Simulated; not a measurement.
A geometry of P away from equilibrium: step 2 of the relaxation of a relaxed P cell displaced along its unstable phonon at q = (½, ½, ½) of its primitive reciprocal cell (212i cm⁻¹), largest move 0.15 Å. Computed with PBE (plane waves to 420 eV, PAW, scalar-relativistic). Γ-centred k-mesh 13×13×13 on the run's cell (coarser than for final values), Fermi–Dirac smearing 0.05 eV. The plane waves were selected for a different cell earlier on the path.

```xyz
2
Lattice="4.9523 0.0000 0.0000 2.4762 2.4762 0.0000 2.4762 0.0000 2.4707" Properties=species:S:1:pos:R:3 pbc="T T T"
P      0.0000     0.0000    -0.1339
P      2.4762     0.0000     0.1339
```

**Question.** Give the Cartesian forces on all atoms (eV/Å).

**Answer.** 
```tsv
atom	Fx	Fy	Fz
P1	0.00	0.00	0.44
P2	0.00	0.00	-0.44
```

The path ends in I4/mmm (No. 139). No spin polarisation in the result.

The run could not lose the symmetry of its start: the end is stationary, and may be a saddle point rather than a minimum.

Of the parent cell (Pm-3m (No. 221)): The relaxed structure has the type that P is known to take under pressure; here it was relaxed at zero pressure, from a generated start.

The end of the path is a generated cell of P: the first start was made by placing the elements on the sites of a structure type, and the end was not matched to a known phase here, so it may be hypothetical. Known forms of P include space group No. 64.
